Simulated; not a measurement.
### Question
AgI (rock salt, Fm-3m) is relaxed with plane-wave PAW LDA. What lattice parameters of the conventional cell result?

### Answer
a = 5.900 Å.

### Question
Is it a metal or does it have a gap at this level?

### Answer
A gap of 0.16 eV, indirect.

This is a known high-pressure phase of the composition, computed here at zero pressure and temperature. The cell was relaxed with LDA under the symmetry of its start; phonons show weakly imaginary modes. No spin polarisation was allowed. Spin–orbit coupling is left out wherever it is not named.

Potentials: the earlier of the program's two PAW sets. The files were generated under PBE; for other functionals the program regenerates the frozen cores, and for LDA and PBEsol the local potential too.
